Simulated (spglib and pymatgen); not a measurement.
A powder of SrGa$_{2}$ is hexagonal.

Simulated powder pattern, Co Kα, λ = 1.79026 Å (kinematic, ideal powder, no thermal factors, no anomalous dispersion; the 18 strongest lines at most, above 1 %, up to 2θ = 90°):

```json
[
 {"2θ (°)": "21.49", "I/Imax (%)": "7.6"},
 {"2θ (°)": "35.38", "I/Imax (%)": "100"},
 {"2θ (°)": "43.79", "I/Imax (%)": "20"},
 {"2θ (°)": "49.11", "I/Imax (%)": "42"},
 {"2θ (°)": "54.19", "I/Imax (%)": "3.9"},
 {"2θ (°)": "61.97", "I/Imax (%)": "20"},
 {"2θ (°)": "67.89", "I/Imax (%)": "32"},
 {"2θ (°)": "74.99", "I/Imax (%)": "12"},
 {"2θ (°)": "82.85", "I/Imax (%)": "18"}
]
```

Task: What lattice and cell parameters give these lines?

Result: Centring P, a = 4.308 Å, b = 4.308 Å, c = 4.801 Å, α = 90.00°, β = 90.00°, γ = 120.00°. Lines: 21.49° (0001), 35.38° (1 0 -1 1), 43.79° (0002), 49.11° (1 1 -2 0), 54.19° (1 1 -2 1), 61.97° (2 0 -2 1), 67.89° (1 1 -2 2), 74.99° (1 0 -1 3), 82.85° (2 1 -3 1). The structure behind the pattern has space group P6/mmm (No. 191); the lines alone need not fix it.

Structure: Materials Project mp-182, relaxed with DFT. (spglib and pymatgen; tolerance 0.01 Å.)
